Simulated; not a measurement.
A starting guess for MgS:

```xyz
4
Lattice="4.1062 0.0000 0.0000 0.0000 4.1062 0.0000 0.0000 0.0000 5.1742" Properties=species:S:1:pos:R:3 pbc="T T T"
Mg     2.0531     0.0000     1.2253
Mg     0.0000     2.0531     3.9490
S      0.0000     0.0000     0.0000
S      2.0531     2.0531     0.0000
```

What pressure and largest force component does PBE+D3(BJ) (plane waves, PAW) find here?

11.0 GPa and 0.56 eV/Å.

Cell and atoms are relaxed under the start's symmetry. What changes?

The volume grows by 14.0 % and the energy changes by -751 meV/atom; space group P4/nmm. Structure at the end of this first relaxation, on a coarse k-mesh:
```xyz
4
Lattice="4.8904 0.0000 0.0000 0.0000 4.8904 0.0000 0.0000 0.0000 4.1591" Properties=species:S:1:pos:R:3 pbc="T T T"
Mg     2.4452     0.0000     0.2886
Mg     0.0000     2.4452     3.8705
S      0.0000     0.0000     0.0000
S      2.4452     2.4452     0.0000
```

The cell is a constructed one: a structure type filled with these elements; neither database checked (COD, Materials Project) lists it. COD files the formula under space group No. 225. Whether it is the stable phase at ambient conditions was not checked. Symmetry was held in the PBE+D3(BJ) relaxation; its stability against distortions is not shown here.

Potentials: the earlier of the program's two PAW sets.
